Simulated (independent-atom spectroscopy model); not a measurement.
k-ratios are calculated against notional pure-element standards by Monte Carlo with 8000 tracks; absorption is included, secondary fluorescence is not, and H to Be give no line.

Question: At 15 keV and take-off angle 52.5° a compound of density 5.135 g/cm³ gives the k-ratios Y Lα 0.369, Al Kα 0.102, Ge Lα 0.343. It holds only these elements. What is its simplest formula?

Answer: The composition follows by iterating the matrix correction: YAlGe, with mass fractions Y 47.2 %, Al 14.3 %, Ge 38.5 %. The matrix corrections, mass fraction over k-ratio, are Y 1.28, Al 1.40, Ge 1.12; the escaping fractions of the generated X-rays are Y 0.69, Al 0.57, Ge 0.69.

Run: 0.75 s of CPU time on 1 thread of Intel(R) Xeon(R) Processor @ 2.60GHz (shared host), peak memory 0.87 GiB. The time includes the standards where they had not yet been cached.
